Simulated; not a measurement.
Bulk crystal (MgTl) after relaxation:

```yaml
crystal:
  lattice:
    - [3.62248, 0.00000, 0.00000]
    - [0.00000, 3.62248, 0.00000]
    - [0.00000, 0.00000, 3.62248]
  atoms:
    - { symbol: Mg, position: [0.00000, 0.00000, 0.00000] }
    - { symbol: Tl, position: [0.50000, 0.50000, 0.50000] }
```

Miller indices refer to the conventional cell of Pm-3m (No. 221), a = 3.622 Å, b = 3.622 Å, c = 3.622 Å, α = 90.00°, β = 90.00°, γ = 90.00°.

Theory: DFT PBEsol, scalar-relativistic, plane waves, PAW. Cutoff 420 eV, Gaussian smearing of 0.10 eV, no spin polarisation. A dipole correction acts along the normal.

A relaxed slab with low-index faces, about a nanometre thick, has these properties:

```yaml
Surface_energy_mean_of_both_faces: 0.49 J/m²
Work_function: 3.84 eV
```

Q: Which low-index plane was cut, and which atoms end it?

A: The (110) plane, with MgTl in the top plane and MgTl in the bottom one as cut, before relaxation. The planes from bottom to top: MgTl, MgTl, MgTl, MgTl, MgTl.

Spin–orbit coupling is left out, which can shift energies with elements as heavy as these.

Timing: 4 of the runs behind this (inputs of 2 to 10 atoms) took 15 s to 3.4 min of wall time each, on one thread of Arm Neoverse V1 (where recorded). Some hosts were shared, and the program was a development build.
